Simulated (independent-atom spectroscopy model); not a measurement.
Cs₂ZnBr₄: photoelectron survey

Material: Cs₂ZnBr₄, density 3.995 g/cm³ (from a DFT-relaxed cell). Simulated survey. Each area is atoms × Dirac-Hartree-Slater cross section × dipole angular factor (unpolarised light) × TPP-2M mean free path, with flat transmission and tabulated elemental binding energies, so there are no chemical shifts. The TPP-2M gap parameter is set to 0, which shortens the paths if the solid is an insulator. Listed are full shells bound by more than 14 eV, with kinetic energy above 150 eV and area above 1 % of the strongest (a doublet is listed only if both partners pass the cuts on binding and kinetic energy, and then whole if its stronger partner passes 1 %); Auger lines and the 2s levels of N, O and F are left out, and shallow levels are bands in real solids.

Conditions: photon energy 1486.7 eV, 54.7° between source and analyser.

Peaks as binding energy (eV) (assignment, relative intensity): 22.7 (Cs 5s, 1.3), 27.0 (Br 4s, 2.6), 69.0 (Br 3d5/2, 22.9), 70.0 (Br 3d3/2, 15.8), 77.5 (Cs 4d5/2, 21.2), 79.8 (Cs 4d3/2, 14.7), 88.6 (Zn 3p3/2, 6.3), 91.4 (Zn 3p1/2, 3.3), 139.8 (Zn 3s, 3.5), 161.3 (Cs 4p3/2, 16.7), 172.4 (Cs 4p1/2, 8.2), 182.0 (Br 3p3/2, 42.7), 189.0 (Br 3p1/2, 22.0), 232.3 (Cs 4s, 6.7), 257.0 (Br 3s, 19.1), 726.6 (Cs 3d5/2, 100.0), 740.5 (Cs 3d3/2, 68.2), 1003.0 (Cs 3p3/2, 35.7), 1021.8 (Zn 2p3/2, 28.1), 1044.9 (Zn 2p1/2, 14.0), 1071.0 (Cs 3p1/2, 14.9), 1196.2 (Zn 2s, 6.4), 1211.0 (Cs 3s, 8.0).

Q: How do the shares of the listed intensity compare with the atomic fractions?

A: Cs: 61.3 % of the intensity, 28.6 % of the atoms; Br: 25.9 % of the intensity, 57.1 % of the atoms; Zn: 12.8 % of the intensity, 14.3 % of the atoms. Subshell cross sections and mean free paths differ from peak to peak.
